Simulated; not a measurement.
Sn (beta-Sn type, space group I4_1/amd)

```xyz
2
Lattice="-2.9165 2.9165 1.5792 2.9165 -2.9165 1.5792 2.9165 2.9165 -1.5792" Properties=species:S:1:pos:R:3 pbc="T T T"
Sn     0.0000     2.9165     0.7896
Sn     0.0000     0.0000     0.0000
```

In this cell atom 1 (Sn, nearest neighbour Sn at 3.022 Å; its periodic images, 3.16 Å or more away, move with it) is moved by s along Cartesian x, unit vector (1.000, 0.000, 0.000); all other atoms and the cell stay fixed.

The numbers are results of PBEsol (plane waves to 420 eV, PAW, scalar-relativistic), not measurements. k mesh 13×13×13 (Γ-centred), Fermi-Dirac smearing 0.05 eV. E stands for the smeared free energy. With partly filled bands, energies and forces of such displacements shift with the k mesh and the smearing. Sn was relaxed with its symmetry unable to fall. ΔE is measured from the undisplaced structure.

Successive frames, forces in eV/Å:

| frame | ΔE (meV/cell) | F on Sn1 | F on Sn2 |
|---|---|---|---|
| s = 0.300 Å | 192 | (-1.410, 0.000, -0.292) | (1.410, 0.000, 0.292) |
| s = 0.240 Å | 118 | (-1.047, 0.000, -0.182) | (1.047, 0.000, 0.182) |
| s = 0.180 Å | 65 | (-0.745, 0.000, -0.100) | (0.745, 0.000, 0.100) |
| s = 0.120 Å | 28 | (-0.480, 0.000, -0.043) | (0.480, 0.000, 0.043) |

Question: What are the energy and the forces in the next frame, s = 0.060 Å?

Answer: ΔE (meV/cell) = 7.

| atom | Fx | Fy | Fz |
|---|---|---|---|
| Sn1 | -0.234 | 0.000 | -0.011 |
| Sn2 | 0.234 | 0.000 | 0.011 |

(For displaced atoms, the force is minus the slope of the energy, and its curvature is a force constant, which sets phonon frequencies.)
